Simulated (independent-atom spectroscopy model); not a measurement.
# X-ray reflectivity of Ag / NbN / Si

Calculated: specular X-ray reflectivity by Parratt recursion with Névot-Croce roughness and Henke factors; no beam divergence or background; θ is the grazing angle of incidence, not 2θ. Photon energy 6930.3 eV; layers from the top.

| layer | density (g/cm³) | thickness (nm) | roughness of its top (nm) |
| --- | --- | --- | --- |
| Ag | 9.02 | 3.4 | 0.52 |
| NbN | 7.64 | 5.24 | 0.7 |
| Si | 2.33 | substrate | 0.48 |

```tsv
θ (°)	log₁₀ R
0.1	-0.02
0.15	-0.03
0.2	-0.05
0.25	-0.07
0.3	-0.12
0.35	-0.18
0.4	-0.27
0.45	-0.39
0.5	-0.57
0.55	-0.82
0.6	-1.15
0.65	-1.59
0.7	-2.09
0.75	-2.32
0.8	-2.17
0.85	-2.03
0.9	-1.99
0.95	-2.02
1	-2.11
1.05	-2.26
1.1	-2.47
1.15	-2.76
1.2	-3.15
1.25	-3.63
1.3	-3.80
1.35	-3.54
1.4	-3.34
1.45	-3.24
1.5	-3.22
1.55	-3.28
1.6	-3.39
1.65	-3.58
1.7	-3.86
1.75	-4.26
1.8	-4.82
1.85	-4.94
1.9	-4.53
1.95	-4.26
2	-4.12
2.05	-4.07
2.1	-4.09
2.15	-4.17
2.2	-4.31
2.25	-4.52
2.3	-4.82
2.35	-5.25
2.4	-5.75
2.45	-5.68
2.5	-5.33
2.55	-5.11
2.6	-5.00
2.65	-4.98
2.7	-5.02
2.75	-5.12
2.8	-5.28
2.85	-5.53
2.9	-5.89
2.95	-6.45
3	-7.18
3.05	-6.64
```

The reflectivity stays below one half from 0.45° on. Away from its ends the grid shows 5 minima deeper than 0.02 in log₁₀ R, and log₁₀ R is -6.6 at 3.05°.
